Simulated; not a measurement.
LiSiN:
```
CELL_PARAMETERS angstrom
      2.81596     0.00000     0.00000
     -1.40798     2.43869     0.00000
      0.00000     0.00000     9.22919
ATOMIC_POSITIONS crystal
  Li 0.33333 0.66667 0.26998
  Li 0.66667 0.33333 0.76998
  Si 0.00000 0.00000 0.01455
  Si 0.00000 0.00000 0.51455
  N  0.33333 0.66667 0.60629
  N  0.66667 0.33333 0.10629
```

Relaxed with PBEsol. Special points in fractions of this cell's reciprocal vectors: Γ (0.000, 0.000, 0.000); M (0.500, 0.000, 0.000); K (0.333, 0.333, 0.000); A (0.000, 0.000, 0.500); L (0.500, 0.000, 0.500); H (0.333, 0.333, 0.500).

Question: List the band energies nearest the valence-band maximum at these points for PBEsol (plane waves, PAW).

Answer: In eV from the valence-band maximum; about four levels below and three above (degenerate sets whole), none deeper than 8.9 eV; points with the same levels are listed once.

| k | below | above |
|---|---|---|
| Γ | -2.77 -2.77 -2.76 -2.76 -1.54 | 3.56 4.70 6.62 |
| M | -4.38 -4.36 -1.75 -1.27 | 1.04 1.05 4.59 |
| K | -4.38 -4.38 -1.15 0.00 | 1.24 1.24 4.16 4.16 |
| A | -2.76 -2.76 -2.76 -2.76 -2.57 -2.57 | 4.29 4.29 6.96 6.96 |
| L | -4.37 -4.37 -1.58 -1.58 | 1.18 1.18 4.81 4.81 |
| H | -4.38 -4.38 -0.65 -0.65 | 1.25 1.25 4.16 4.16 |

Space group P6_3mc. The start of the workflow was typed in or built on a structure type; neither database checked (COD, Materials Project) lists it. Whether it is the stable phase at ambient conditions was not checked. The cell was relaxed with PBEsol under the symmetry of its start; whether a distortion lowers the energy is not shown.

Potentials: the earlier of the program's two PAW sets. The files were generated under PBE; for other functionals the program regenerates the frozen cores, and for LDA and PBEsol the local potential too.
